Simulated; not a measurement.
BaBrF in space group P4/nmm (No. 129; Ba on 2c, Br on 2c, F on 2a) under volume change, PBE (plane waves, PAW), shape and atoms relaxed at each volume.

```csv
V (Å³/atom),E − E(relaxed) (meV/atom),P (GPa),gap on the k-mesh (eV)
23.769,28.8,4.32,4.72
24.553,___,___,___
25.337,2.8,1.19,4.83
26.120,0.0,0.00,4.87
26.904,2.4,-0.95,4.91
27.687,8.8,-1.66,4.94
28.471,___,___,___
```

**Question.** Complete the blanks.

**Answer.** 
- 28.471, E − E(relaxed) (meV/atom): 17.4
- 28.471, P (GPa): -1.82
- 28.471, gap on the k-mesh (eV): 4.87
- 24.553, E − E(relaxed) (meV/atom): 12.0
- 24.553, P (GPa): 2.61
- 24.553, gap on the k-mesh (eV): 4.77

**Question.** What does a third-order Birch–Murnaghan fit to the pressures at all seven volumes give for V₀, B₀ and B′?

**Answer.** V₀ = 26.11 Å³/atom, B₀ = 32.5 GPa, B′ = 8.0. The fit is only rough: between the last two volumes c grows from 7.85 to 8.17 Å while a shrinks from 4.60 to 4.57 Å, as the layers part (PBE without a dispersion term). This softening pulls the fitted B₀ below the slope of the pressures near V₀.

The workflow started from an entry of the Crystallography Open Database (COD). Its standing as an ambient phase is unchecked. Symmetry was held in the PBE relaxation; whether a distortion lowers the energy is not shown. Scalar-relativistic: spin–orbit coupling is off unless named, which matters more the heavier the elements.

Potentials: the later of the program's two PAW sets.
